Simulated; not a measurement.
PbSe:
```xyz
2
Lattice="0.0000 3.0889 3.0889 3.0889 0.0000 3.0889 3.0889 3.0889 0.0000" Properties=species:S:1:pos:R:3 pbc="T T T"
Se     0.0000     0.0000     0.0000
Pb     3.0889     3.0889     3.0889
```

Relaxed with r²SCAN.

Task: Give charges and volumes of the independent atoms from Bader basins, DFT-r²SCAN with PAW potentials.

Result: 

```json
[
 {"atom": "Se1", "Bader charge (e)": "-0.96", "Bader volume (Å³)": "32.9"},
 {"atom": "Pb2", "Bader charge (e)": "+0.96", "Bader volume (Å³)": "26.0"}
]
```

Space group Fm-3m (rock salt). The cell was relaxed with r²SCAN under the symmetry of its start; of distortions, only those at the zone centre were tested. Scalar-relativistic: spin–orbit coupling is off unless named, which matters more the heavier the elements.

Potentials: the later of the program's two PAW sets.
